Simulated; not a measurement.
**Ti₂H₃ and its competing phases**

The calculation used an electronic-structure code, DFT PBE, scalar-relativistic, plane waves, PAW. All cells share a 420 eV cutoff and Γ-centred k meshes spaced at most about 0.3 Å⁻¹ (about 0.25 or finer for metals, 2π included). No spin polarisation.

Energies over the elements count from the elements' standard structures at the same level (H₂ as a molecule), with no fitted energy shifts.

Temperature and zero-point effects are left out. With hydrogen, zero-point motion can shift formation energies by some tens of meV/atom.

The competitors are the elements and 5 reference phases of this chemical system (from databases or known types: Ti2H3, Ti4H5, Ti4H7, TiH, TiH2), relaxed at the same level; other known phases may be missing.

The candidate was reached from: random cell.

```cif
data_structure
_symmetry_space_group_name_H-M 'P-6m2'
_symmetry_Int_Tables_number 187
_cell_length_a 3.0176
_cell_length_b 3.0176
_cell_length_c 5.3972
_cell_angle_alpha 90.000
_cell_angle_beta 90.000
_cell_angle_gamma 120.000
_cell_volume 42.56
loop_
_atom_site_label
_atom_site_type_symbol
_atom_site_symmetry_multiplicity
_atom_site_Wyckoff_symbol
_atom_site_fract_x
_atom_site_fract_y
_atom_site_fract_z
_atom_site_occupancy
Ti1 Ti 1 e 0.66667 0.33333 0.00000 1
Ti2 Ti 1 d 0.33333 0.66667 0.50000 1
H1 H 2 g 0.00000 0.00000 0.82296 1
H2 H 1 b 0.00000 0.00000 0.50000 1
```

Question: Into what would it decompose?

Answer: Its formation energy is -0.148 eV/atom. The lowest competing mixture at this composition is this:

| phase | space group | source | share of atoms | ΔE_f (eV/atom) |
| --- | --- | --- | --- | --- |
| Ti | - | element | 0.1000 | -0.0055 |
| TiH2 | I4/mmm (No. 139) | Materials Project | 0.9000 | -0.494 |

The lowest database cell of Ti (-0.0055) lies slightly below the reference, hence the non-zero entry.

The mixture lies at -0.445 eV/atom, and the candidate lies 0.30 eV/atom above it. The candidate matches no cell in the subsets of the Crystallography Open Database and the Materials Project at hand. The margin is far too high for a likely synthesis.
